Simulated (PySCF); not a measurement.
CH8GaP (SMILES P.[CH3][GaH2]): properties at several levels of theory

```csv
quantity,value,level,conditions
dipole moment,3.59 D,"B3LYP/def2-TZVP, PySCF",[1]
dipole moment,3.54 D,"PBE/def2-TZVP, PySCF",[1]
highest occupied level,-7.22 eV,"B3LYP/def2-TZVP, PySCF",[1]
highest occupied level,-6.24 eV,"PBE/def2-TZVP, PySCF",[1]
mean static polarisability,74.1 bohr³,"B3LYP/def2-TZVP, PySCF",[1]
mean static polarisability,76.6 bohr³,"PBE/def2-TZVP, PySCF",[1]
orbital gap,6.84 eV,"B3LYP/def2-TZVP, PySCF",[1]
orbital gap,5.20 eV,"PBE/def2-TZVP, PySCF",[1]
```

[1] gas phase, geometry r2SCAN-D4/def2-SVP.

Read each number with its level of theory.
